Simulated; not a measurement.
Single point with PBEsol, spin-orbit coupling. Cutoff 420 eV, PAW datasets, 4×4×6 Γ-centred k mesh, fermi-dirac filling (width 0.0559 eV).

Computed maps in the lattice plane spanned by a (left to right, 4.66 Å, 14 points from zero) and b (bottom to top, 4.66 Å, 14 points from zero), 90° apart, at height 0.000 along c. The fields are smooth PAW ones with compensation charges, not the true ones near nuclei.

Valence density. Digits on a logarithmic scale: 0 up to 0.03 e/Å³, each further digit a factor of 1.6, 9 from 1.3 e/Å³ up:
```
99952101245599
99642113578779
55421125899975
32211136999985
11111136999974
00123335799852
01356654566531
02589975333210
14799996311111
35899996311122
55799985211245
99778753112469
99955421012599
99953100013599
```

Spin density, x component. Ten even steps from '0' (0.00 e/Å³) to '9' (3.24 e/Å³):
```
31000000000001
00000000000000
00000000000000
00000000001000
00000000000000
00000000000000
00000000000000
00000000000000
00000000000000
00001000000000
00000000000000
00000000000000
31000000000001
93000000000003
```

Problem. The cell is CuF₂. Which atoms lie within 0.2 Å of this plane, and where (fractions of a and b)?

Solution. Cu at (0.00, 0.00), F at (0.30, 0.30), F at (0.70, 0.70). The whole cell:
```xyz
6
Lattice="4.6569 0.0000 0.0000 0.0000 4.6569 0.0000 0.0000 0.0000 3.1024" Properties=species:S:1:pos:R:3 pbc="T T T"
Cu    0.0000    0.0000    0.0000
Cu    2.3285    2.3285    1.5512
F     1.4134    1.4134    0.0000
F     0.9151    3.7418    1.5512
F     3.2436    3.2436    0.0000
F     3.7418    0.9151    1.5512
```

Magnetic state (reached from a saved solution, and it need not be the lowest): Cu1 along (0.97, -0.19, -0.17), Cu2 along (0.97, -0.19, -0.17).

Origin: a known structure type with other elements, at an estimated volume, so it need not be a known compound. Caveats: the k mesh is coarse if the cell is a metal.

The run behind this (6 atoms in its input) needed 2.8 min of wall time on 2 threads (processor not recorded). The program was a development build.
